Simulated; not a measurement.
**Is this Cd3HgTe4 stable against decomposition?**

These are results of DFT PBE, scalar-relativistic, plane waves, PAW, not measurements. All cells share a 420 eV cutoff and Γ-centred k meshes spaced at most about 0.3 Å⁻¹ (about 0.25 or finer for metals, 2π included). No spin polarisation.

Formation energies are uncorrected and refer to the elements' standard structures at the same level. The references include crystalline Hg.

All energies are static (0 K, no zero-point motion). These runs have no spin–orbit coupling, which can matter for Hg and Te. The reference form of Te is held partly by dispersion forces, which this level lacks.

The competitors are the elements and 7 reference phases of this chemical system (from databases or known types: Cd2Hg, CdHg, CdHg2, CdHg3, CdHgTe2, CdTe, HgTe), relaxed at the same level; other known phases may be missing.

The candidate was reached from: Cd and Hg ordered on rock salt sites.

```yaml
crystal:
  lattice:
    - [4.31807, 0.00000, 0.00000]
    - [0.00000, 4.31807, 0.00000]
    - [0.00000, 0.00000, 12.37941]
  atoms:
    - { symbol: Cd, position: [0.00000, 0.00000, 0.75096] }
    - { symbol: Cd, position: [0.50000, 0.50000, 0.00000] }
    - { symbol: Cd, position: [0.00000, 0.00000, 0.24904] }
    - { symbol: Hg, position: [0.50000, 0.50000, 0.50000] }
    - { symbol: Te, position: [0.00000, 0.00000, 0.00000] }
    - { symbol: Te, position: [0.50000, 0.50000, 0.24202] }
    - { symbol: Te, position: [0.00000, 0.00000, 0.50000] }
    - { symbol: Te, position: [0.50000, 0.50000, 0.75798] }
```

Question: Into what would it decompose?

Answer: Its formation energy is -0.218 eV/atom. The lowest competing mixture at this composition is this:

```json
{"phase": "CdTe", "space group": "F-43m (No. 216)", "source": "COD", "share of atoms": "0.7500", "ΔE_f (eV/atom)": "-0.464"}
{"phase": "HgTe", "space group": "F-43m (No. 216)", "source": "Materials Project", "share of atoms": "0.2500", "ΔE_f (eV/atom)": "-0.175"}
```

The mixture lies at -0.392 eV/atom, and the candidate lies 174 meV/atom above it. The candidate matches no cell in the subsets of the Crystallography Open Database and the Materials Project at hand. It is metastable at best. Whether it is a true minimum wasn't tested by phonons.
